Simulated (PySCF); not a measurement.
**Data sheet of C4H4OSe (SMILES C=C1C[Se]C1=O)**

**Molecular properties.** Dipole moment: 3.61 D (CAM-B3LYP/def2-TZVP, PySCF) [1]. Dipole moment: 3.35 D (PBE/def2-TZVP, PySCF) [1]. Highest occupied level: -8.33 eV (CAM-B3LYP/def2-TZVP, PySCF) [1]. Highest occupied level: -5.99 eV (PBE/def2-TZVP, PySCF) [1]. Mean static polarisability: 75.3 bohr³ (CAM-B3LYP/def2-TZVP, PySCF) [1]. Mean static polarisability: 78.4 bohr³ (PBE/def2-TZVP, PySCF) [1]. Orbital gap: 7.36 eV (CAM-B3LYP/def2-TZVP, PySCF) [1]. Orbital gap: 3.04 eV (PBE/def2-TZVP, PySCF) [1].

[1] gas phase, geometry PBE0-D3(BJ)/def2-SVP.

Each value carries the errors of the level beside it; levels differ from row to row.
